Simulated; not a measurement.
B2W:
```yaml
crystal:
  lattice:
    - [2.98197, 0.00000, 0.00000]
    - [-1.49099, 2.58246, 0.00000]
    - [0.00000, 0.00000, 3.31890]
  atoms:
    - { symbol: W, position: [0.00000, 0.00000, 0.00000] }
    - { symbol: B, position: [0.33333, 0.66667, 0.50000] }
    - { symbol: B, position: [0.66667, 0.33333, 0.50000] }
```

Relaxed with LDA. Special points in fractions of this cell's reciprocal vectors: Γ (0.000, 0.000, 0.000); M (0.500, 0.000, 0.000); K (0.333, 0.333, 0.000); A (0.000, 0.000, 0.500); L (0.500, 0.000, 0.500); H (0.333, 0.333, 0.500).

List the band energies nearest the Fermi level at these points for the unnamed program at the LDA level (PAW).

In eV from the Fermi level; about four levels below and three above (degenerate sets whole), none deeper than 8.9 eV; points with the same levels are listed once.

```csv
k,below,above
Γ,-5.84 -5.01 -5.01 -4.43,0.50 0.50 2.40 2.40
M,-6.63 -5.64 -4.88 -0.60,1.16 2.28 2.94
K,-5.05 -5.05 -0.81 -0.81,0.71 7.52 7.52
A,-2.25 -2.25 -2.24 -2.24 -0.89,4.60 8.59 10.79
L,-7.33 -7.04 -4.52,0.89 2.60 3.72
H,-7.38 -5.48 -5.48,1.22 3.34 4.39 4.39
```

Space group P6/mmm. The workflow started from an entry of the Crystallography Open Database (COD), which files this formula under 2 space groups. Whether it is the stable phase at ambient conditions was not checked. Symmetry was held in the LDA relaxation; whether a distortion lowers the energy is not shown. No spin polarisation was allowed. Scalar-relativistic: spin–orbit coupling is off unless named, which matters more the heavier the elements.

Potentials: the later of the program's two PAW sets.
